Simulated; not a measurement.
One crystal and one scan (scan of one atom of the cell) at two levels, PBE (plane waves to 420 eV, PAW, scalar-relativistic) and r2SCAN (plane waves to 500 eV, PAW, scalar-relativistic), each from its own relaxed cell.

The crystal is CsSnBr3 (cubic perovskite); one Sn atom of a 5-atom cell moves by s towards the nearest neighbour, with its periodic images.

E stands for the smeared free energy. CsSnBr3 was placed on the cubic-perovskite prototype, the structure it takes around and above room temperature; the runs are static. CsSnBr3 was relaxed with its symmetry unable to fall. On the scans' 5×5×5 k-mesh the relaxed cells aren't quite at rest: at both levels they carry a pressure of -0.1 GPa (compression positive) at the zero of the scan. This Γ-centred mesh misses the point R, where the small band gap lies, so the scans' energies and force constants may shift on a denser mesh. Both scans cover s from -0.290 to 0.290 Å.

```json
[
 {"quantity": "Lattice constant a (Å)", "run 1": "5.896", "run 2": "5.829"},
 {"quantity": "Energy at s = 0.290 Å (meV/cell)", "run 1": "59.6", "run 2": "67.3"},
 {"quantity": "Force along the line at s = -0.290 Å (eV/Å)", "run 1": "0.630", "run 2": "0.718"},
 {"quantity": "Force constant k = d²E/ds² at s = 0 (finite differences) (eV/Å²)", "run 1": "0.63", "run 2": "0.69"}
]
```

Question: Which run is which level?

Answer: Run 1 is PBE, run 2 is r2SCAN. PBE gives the higher value for: lattice constant a. PBE gives the lower value for: energy at s = 0.290 Å; force along the line at s = -0.290 Å; force constant k = d²E/ds² at s = 0. Both give the same symmetry of the curve: even: the same for both signs. Neither level is exact: the differences show how much the result hangs on the functional.

(A displaced cell: forces are minus the slopes of the energy, force constants its curvatures, and phonons follow from these.)
